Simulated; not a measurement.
# MgZn₂O₃: a first pass over candidate cells

Method: DFT PBE, scalar-relativistic, plane waves, PAW. The screen uses 420 eV, coarse Γ-centred meshes (up to 0.6 Å⁻¹ on the start cell), Gaussian smearing of 0.15 eV, tolerances of 0.08 eV/Å and 0.8 GPa and 16 steps at most, with the symmetry of each start kept. No spin polarisation. Energies are free energies per atom, good to about 0.1 eV/atom between metallic cells, end volumes are rough, and groups of ends are read at 0.1 Å.

The candidates are structure types from databases with the species swapped, cells proposed by chemical analogy and random cells on Wyckoff sites, with guessed sizes. Not shown: 2 further candidates, unfinished, in doubt or set aside.

```
 #                     made from                           sites  V start (Å³/atom)
 1             V2O3F cell (Amm2)      Mg 2b; Zn 2a, 2b; O 2b, 4d               12.2
 2    proposed by analogy (P3m1)  Mg 1a; Zn 1c, 1b; O 1c, 1b, 1a               12.0
 3  proposed by analogy (I4/mmm)          Mg 2a; Zn 4e; O 2b, 4e               10.5
 4         random sites (I4/mmm)          Mg 2a; Zn 4d; O 4c, 2b               12.1
 5          random sites (P-6m2)              Mg 1a; Zn 2i; O 3k               12.8
 6          random sites (I-4m2)          Mg 2a; Zn 4e; O 4f, 2c               13.1
 7           Li2HfO3 cell (C2/m)          Mg 2a; Zn 4i; O 4i, 2b               10.7
 8          random sites (P-62m)              Mg 1a; Zn 2d; O 3g               14.6
 9         random sites (P6/mmm)              Mg 1a; Zn 2e; O 3g               14.2
10           random sites (P6mm)          Mg 1a; Zn 1a, 1a; O 3c               15.2
11          random sites (P-6m2)      Mg 1f; Zn 1b, 1e; O 2h, 1a               11.8
12            random sites (R32)              Mg 3b; Zn 6c; O 9d               13.2
13           random sites (Cmmm)          Mg 2a; Zn 4j; O 4j, 2b               12.4
14         Hf2Sb3Pd cell (P-4m2)          Mg 1b; Zn 2g; O 2g, 1a               11.4
15           random sites (C2/m)          Mg 2a; Zn 4i; O 4g, 2c               13.4
16          Hf2Al3Ag cell (R-3m)              Mg 3a; Zn 6c; O 9d               12.0
17        LaGa3Pd2 cell (P6/mmm)              Mg 1a; Zn 2c; O 3g               11.6
18             Fe2AsS3 cell (Pm)  Mg 1b; Zn 1b, 1a; O 1b, 1a, 1a                9.9
19  proposed by analogy (P6_3mc)  Mg 2b; Zn 2b, 2b; O 2b, 2b, 2b               11.9
20   proposed by analogy (I-4m2)          Mg 2a; Zn 4e; O 2c, 4f               12.1
21         random sites (P4/mmm)      Mg 1d; Zn 1b, 1c; O 2h, 1a               12.0
22         random sites (P6/mmm)          Mg 1b; Zn 2d; O 2c, 1a               14.5
23            random sites (R3m)          Mg 3a; Zn 3a, 3a; O 9b               12.2
24         HoB2Ir3 cell (P6/mmm)              Mg 1b; Zn 2d; O 3f               11.9
25          Nd2Al3Ge cell (Pmm2)  Mg 1d; Zn 1b, 1a; O 1c, 1c, 1d               13.8
26           random sites (C2/m)          Mg 2a; Zn 4f; O 4g, 2b               14.8
27  proposed by analogy (Cmc2_1)          Mg 4a; Zn 8b; O 8b, 4a               11.8
```

Question: Rank the ends, and say which starts fall together.

Answer: The lowest end has space group Cmc2_1 (No. 36) and 12.2 Å³/atom; only candidate 27 reaches it. The lowest start before relaxing, candidate 27, is that one. 6 other ends lie within 0.1 eV/atom of it, so the top isn't resolved yet.

```tsv
#	E start (eV/atom)	E end (eV/atom)	end group	V end (Å³/atom)	finished	same end as
27	0.01	0.00	Cmc2_1	12.2	yes	-
19	0.01	0.01	P6_3mc	12.3	yes	-
20	0.02	0.01	I-4m2	12.3	yes	-
2	0.03	0.02	P3m1	12.3	yes	-
7	0.13	0.08	Immm	10.0	yes	-
3	0.10	0.08	I4/mmm	10.0	yes	-
6	1.80	0.09	I-4m2	11.3	stopped early	-
18	1.63	0.11	Pm	11.2	yes	-
8	0.99	0.20	P-62m	12.4	yes	-
12	2.29	0.31	R32	10.2	yes	-
14	1.28	0.31	P-4m2	12.4	yes	-
1	1.47	0.40	Amm2	13.9	stopped early	-
25	1.89	0.59	Pmm2	11.1	stopped early	-
16	1.83	0.62	R-3m	12.2	yes	-
23	3.78	0.68	R3m	12.9	yes	-
13	5.27	0.84	Cmmm	20.9	stopped early	-
26	1.80	0.91	C2/m	13.7	stopped early	-
22	2.58	0.99	P6/mmm	18.5	stopped early	-
24	1.11	1.04	P6/mmm	11.8	yes	-
17	1.89	1.07	P6/mmm	11.9	yes	24
15	4.29	1.23	C2/m	13.1	stopped early	-
4	1.55	1.48	I4/mmm	12.3	yes	-
11	1.84	1.73	P-6m2	14.2	yes	-
21	3.28	1.73	P4/mmm	16.5	yes	-
5	3.09	1.81	P-6m2	15.8	yes	-
9	2.68	2.40	P6/mmm	18.3	yes	-
10	3.78	2.47	P6/mmm	18.9	yes	-
```

Energies count from the lowest end; groups are read at 0.1 Å. Cells stopped early, at the step cap or the time limit, are upper bounds. Ends are matched loosely, so a merged end can be a slightly distorted copy, and ends listed apart can be strained forms of one structure.

The runs shown took about 18 CPU minutes on Intel(R) Xeon(R) Platinum 8259CL CPU @ 2.50GHz (Skylake/Cascade Lake), a shared host. Some structure types and database cells were kept out of the candidates from the start, so a known form may be missing.
